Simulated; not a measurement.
A run. Input:

Input:
```yaml
crystal:
  lattice:
    - [-2.0872544359, 2.0872544359, 5.4783371562]
    - [2.0872544359, -2.0872544359, 5.4783371562]
    - [2.0872544359, 2.0872544359, -5.4783371562]
  atoms:
    - { symbol: La, position: [0.0, 0.0, 0.0] }
    - { symbol: As, position: [0.3619364455, 0.3619364455, 0.0] }
    - { symbol: As, position: [0.6380635545, 0.6380635545, 0.0] }
    - { symbol: Ru, position: [0.75, 0.25, 0.5] }
    - { symbol: Ru, position: [0.25, 0.75, 0.5] }
kpoints:
  mp_grid: { grid: [14, 14, 14] }
  band_path:
    path:
      - [[0.0, 0.0, 0.0], [0.0, 0.0, 0.5], [0.25, 0.25, 0.25], [0.0, 0.5, 0.0], [0.0, 0.0, 0.0], [0.5, 0.5, -0.5], [0.2862905275, 0.7137094725, -0.2862905275]]  # Γ-X-P-N-Γ-M-S
      - [[-0.2862905275, 0.2862905275, 0.2862905275], [0.0, 0.0, 0.0]]  # S_0-Γ
      - [[0.0, 0.0, 0.5], [-0.0725810549, 0.0725810549, 0.5]]  # X-R
      - [[0.5, 0.5, -0.0725810549], [0.5, 0.5, -0.5]]  # G-M
    npoints: 12
hamiltonian:
  xc: r2scan
  pseudopotentials: { kind: paw }
scf:
  n_extra_bands: 10
  convergence: { dr2_threshold: 0.0000000001 }
  occupations: { method: gaussian, width: 0.05 }
checkpoint: { write: metal.run }
output:
  forces: true
  stress: true
  eigenvalues: true
  cutoff_correction: 700 eV
  dos:
    e_range: [-15.0, 12.0]
    de: 0.05
    nscf_kmesh: { grid: [21, 21, 21] }
    projected: { site_lists: { cell: [As, La, Ru] } }
```

Output (shortened):

```
basis.fft_grid_basis auto: the FFT boxes are laid along the combinations [[1, 0, 1], [0, 1, 1], [0, 0, 1]] of the cell's own vectors, 4.175, 4.175 and 6.223 Å …
La: projections on atomic orbitals take those of the free atom [Kr 4d10] 4f0 5s2 5p6 5d1 6s2, of charge +0.00 (hamiltonian.pseudopotentials.projection_atoms) …
Pseudopotential: La, paw, valence charge 11
Pseudopotential: As, paw, valence charge 15
Pseudopotential: Ru, paw, valence charge 16
Functional definition: r2SCAN
Crystal: 5 atoms, lattice volume = 95.468 Å³
Basis set: ecut = 500 eV, 2451 PW (Γ), FFT grids on a1+a3, a2+a3, a3, exchange–correlation on 128×128×192 points (64 copies of the dense FFT grid, shifted against one another)
Bands: 47, of which v1, the nominal top of the filled ones, is band 37 counted from 1 (36 counted from 0)
Symmetry: 16 space group operations
Space group: I4/mmm (ITA 139), of the structure as read, at distance tolerance 4.6e-5 Å
k-points: 244 of 2744
SCF iter   1: F=—  HF=-27779.524382 eV  |F-HF|=—  |Δ(HF+E_count)|=         —  Δρ=9.73e-3  dr2=2.12e-1  dr2_τ=3.43e-2  ethr=1.77e-3  ⟨swp⟩=5.9  Hψ=38431  notcnv=0  defer=51
preconditioner: auto → Kerker (q_TF=auto, 2.609 Å⁻¹)
SCF iter   2: F=—  HF=-27779.575287 eV  |F-HF|=—  |Δ(HF+E_count)|=   5.09e-2  Δρ=5.35e-3  dr2=6.60e-2  dr2_τ=1.85e-3  ethr=2.90e-4  ⟨swp⟩=3.7  Hψ=21752  notcnv=0  defer=1113
SCF iter   3: F=—  HF=-27779.567470 eV  |F-HF|=—  |Δ(HF+E_count)|=   7.82e-3  Δρ=1.62e-3  dr2=5.78e-3  dr2_τ=2.01e-4  ethr=9.04e-5  ⟨swp⟩=3.2  Hψ=16635  notcnv=0  defer=1113
SCF iter   4: F=—  HF=-27779.567377 eV  |F-HF|=—  |Δ(HF+E_count)|=   9.28e-5  Δρ=6.75e-4  dr2=9.03e-4  dr2_τ=3.55e-5  ethr=7.91e-6  ⟨swp⟩=2.5  Hψ=16534  notcnv=0  defer=1113
SCF iter   5: F=—  HF=-27779.567340 eV  |F-HF|=—  |Δ(HF+E_count)|=   3.66e-5  Δρ=3.51e-4  dr2=1.14e-4  dr2_τ=1.72e-5  ethr=1.24e-6  ⟨swp⟩=2.0  Hψ=18174  notcnv=0  defer=1108
SCF iter   6: F=—  HF=-27779.567351 eV  |F-HF|=—  |Δ(HF+E_count)|=   1.06e-5  Δρ=1.08e-4  dr2=1.06e-5  dr2_τ=4.69e-7  ethr=1.56e-7  ⟨swp⟩=2.0  Hψ=17652  notcnv=0  defer=1108
SCF iter   7: F=—  HF=-27779.567360 eV  |F-HF|=—  |Δ(HF+E_count)|=   9.12e-6  Δρ=2.84e-5  dr2=1.90e-6  dr2_τ=4.19e-8  ethr=1.45e-8  ⟨swp⟩=2.0  Hψ=16058  notcnv=0  defer=1108
SCF iter   8: F=—  HF=-27779.567360 eV  |F-HF|=—  |Δ(HF+E_count)|=   2.57e-7  Δρ=1.71e-5  dr2=6.90e-7  dr2_τ=2.40e-8  ethr=2.60e-9  ⟨swp⟩=2.0  Hψ=15462  notcnv=0  defer=1108
SCF iter  12: F=-27779.567360 eV  HF=-27779.567360 eV  |F-HF|=1.46e-11  |Δ(HF+E_count)|=  2.18e-11  Δρ=1.34e-7  dr2=3.62e-11  dr2_τ=2.18e-12  ethr=1.00e-12  ⟨swp⟩=10.0  Hψ=48570  notcnv=0
SCF 1 converged in 12 iterations: F = -27779.567360 eV  dr2 = 3.62e-11
NSCF: frozen V_eff on 112 k-points
NSCF: frozen V_eff on 726 k-points
SCF converged after 12 iterations
Free energy (F): -27779.567360 eV
Harris-Foulkes:  -27779.567360 eV  (|F-HF|=1.46e-11)
Internal energy: -27779.563717 eV  (E = F + TS)
E sigma→0 (E₀):  -27779.565538 eV
Entropy (-TS):   -0.003643 eV (-0.729 meV/atom)
Estimated correction to a cutoff of 700 eV: -0.006905 eV
Fermi energy:    16.194598 eV
--- Per-component energies (eV) ---
  E_band       = -684.435904
  E_kinetic    = 1435.472558
  E_local      = -7789.770321  (includes V_loc(G=0)·N_el)
  E_nonlocal   = -552.311734
  E_hartree    = 3561.463507
  E_xc         = -651.312067
  E_vxc        = -866.498934  (∫ρ·V_xc dr)
  E_paw        = -16097.183748  (= ΣΔE_a)
  E_vpaw       = -89.203733  (= ΣTr[D̂ρ^β])
  E_aug_tail   = 0.000153  (compensation charges beyond the density's cutoff)
  E_vtau       = 54.948740  (kinetic-family band-sum trace: ∫τ·v_τ [+ j·A + Jᵃ·Aᵃ] dr)
  E_ewald      = -7682.453850
  E_core_change = -3.468214  (= ΣΔE_core)
  E_smearing   = -0.003643  (= −TS)
  E_closure    =  0.000000  (closes the sum)
  Σ components = -27779.567360   (vs F -27779.567360, Δ=0.00e0)
  [band-id]    e_kinetic+e_local+e_nonlocal+2·e_hartree+e_vxc+e_vpaw+e_augmentation_tail+e_vtau = -684.436257   (vs E_band -684.435904, Δ=-3.53e-4)
--- Forces (eV/Å), atoms counted from 1 ---
  atom   1  La     0.00000000     0.00000000     0.00000000
  atom   2  As     0.00000000     0.00000000     0.00012741
  atom   3  As     0.00000000     0.00000000    -0.00012741
  atom   4  Ru     0.00000000     0.00000000     0.00000000
  atom   5  Ru     0.00000000     0.00000000     0.00000000
  max |Σ_I F_I| component: 5.64e-18 eV/Å
--- Stress (GPa, compression-positive) ---
        0.002321       0.000000       0.000000
        0.000000       0.002321       0.000000
        0.000000       0.000000      -0.005106
  P = ⅓ Tr σ = -0.0002 GPa (-0.002 kbar)
--- Band table (eV; the first three rows and the last of 244) ---
  k-point 0: bands = ["-58.4715", "-58.4295", "-27.9251", "-27.9251", "-27.6953", "-27.6953", "-27.6666", "-27.6117", "-20.6915", "-20.6831", "-20.6831", "-20.6740", "-20.6740", "-20.6717", "-20.6555", "-20.6461", "-20.6438", "-20.6413", "-17.9372", …
  k-point 1: bands = ["-58.4705", "-58.4305", "-27.9267", "-27.9128", "-27.7085", "-27.6941", "-27.6651", "-27.6129", "-20.6915", "-20.6835", "-20.6833", "-20.6747", "-20.6746", "-20.6716", "-20.6550", "-20.6462", "-20.6437", "-20.6413", "-17.9349", …
  k-point 2: bands = ["-58.4675", "-58.4334", "-27.9313", "-27.8781", "-27.7454", "-27.6909", "-27.6607", "-27.6161", "-20.6915", "-20.6847", "-20.6839", "-20.6765", "-20.6760", "-20.6717", "-20.6536", "-20.6465", "-20.6435", "-20.6412", "-17.9287", …
  k-point 243: bands = ["-58.4715", "-58.4295", "-27.9251", "-27.9251", "-27.6952", "-27.6952", "-27.6670", "-27.6117", "-20.6893", "-20.6793", "-20.6793", "-20.6778", "-20.6778", "-20.6739", "-20.6561", "-20.6456", "-20.6433", "-20.6418", "-17.9345", …
```

Cost: roughly 313 core-seconds on shared cores.

The first step of the workflow began from a Materials Project structure, measured or hypothetical; the Crystallography Open Database copy checked does not list it. Whether it is the stable phase at ambient conditions was not checked. Symmetry was held in the r²SCAN relaxation; its stability against distortions is not shown here. The run is not spin-polarised. Scalar-relativistic: spin–orbit coupling is off unless named, which matters more the heavier the elements.

Potentials: the later of the program's two PAW sets.

The program is a plane-wave DFT code.
